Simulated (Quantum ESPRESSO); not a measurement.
## ¹¹⁹Sn Mössbauer quadrupole splitting in SnO$_{2}$

```
CELL_PARAMETERS angstrom
      4.78800     0.00000     0.00000
      0.00000     4.86658     0.00000
      0.00000     0.00000     3.24090
ATOMIC_POSITIONS crystal
  Sn 0.50000 0.50000 0.50000
  Sn 0.00000 0.00000 0.00000
  O  0.29185 0.32104 0.00000
  O  0.70815 0.67896 0.00000
  O  0.79185 0.17896 0.50000
  O  0.20815 0.82104 0.50000
```
The geometry is a computed Materials Project entry, not a measured one. It is SnO2 in Pnnm; whether this form has been observed was not checked. Stability against distortions was not tested.

Cores are frozen. Against all-electron runs on small test molecules, this scheme's |Vzz| missed by −2 to +6 % on O. Sn had no test against all-electron runs. Spin–orbit coupling is left out, a limit on Sn.

### Question
Which quadrupole splittings follow from a PBE PAW density (pw.x of a modified build of Quantum ESPRESSO, JTH datasets) with the all-electron reconstruction of Petrilli and co-workers (22.5 Ha, k-mesh 5×5×7 through Γ), with |Q| = 0.132 barn for the excited I = 3/2 Mössbauer level and E_γ = 23.875 keV? Use Δ = ½|eQVzz|(1 + η²/3)^½ c/E_γ, as seen without magnetic splitting.

### Answer
```json
[
 {"site": "Sn (atoms 1, 2)", "Vzz (10²¹ V/m²)": "-5.06", "η": "0.73", "Δ (mm/s)": "0.45"}
]
```
